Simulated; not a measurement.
HfBN in space group P-6m2 (No. 187; Hf on 1a, B on 1d, N on 1f), a = b = 2.726 Å, c = 4.897 Å, α = β = 90.00°, γ = 120.00°.

Relaxed with PBEsol.

Decompose the optical modes at the zone centre into irreducible representations, and say which are infrared and Raman allowed.

Point group -6m2: Γ_opt = 2A2'' + 2E'. Infrared: A2'', E'. Raman: E'.

Assign frequencies (DFPT, DFT-PBEsol with PAW potentials).

A2'' 584i, E' 51i, A2'' 114, E' 936 cm⁻¹.

The start of the workflow was typed in or built on a structure type; neither database checked (COD, Materials Project) lists it. Whether it is the stable phase at ambient conditions was not checked. The cell was relaxed with PBEsol under the symmetry of its start. At this level the phase is dynamically unstable (imaginary phonons). No spin polarisation was allowed. The volume moved by 28 % from the start of the relaxation. As this level gives no gap, phonon frequencies hold no LO–TO term and depend on the k-mesh and smearing (Fermi–Dirac, 0.1 eV here). Scalar-relativistic: spin–orbit coupling is off unless named, which matters more the heavier the elements.

Potentials: the earlier of the program's two PAW sets. The files were generated under PBE; for other functionals the program regenerates the frozen cores, and for LDA and PBEsol the local potential too.
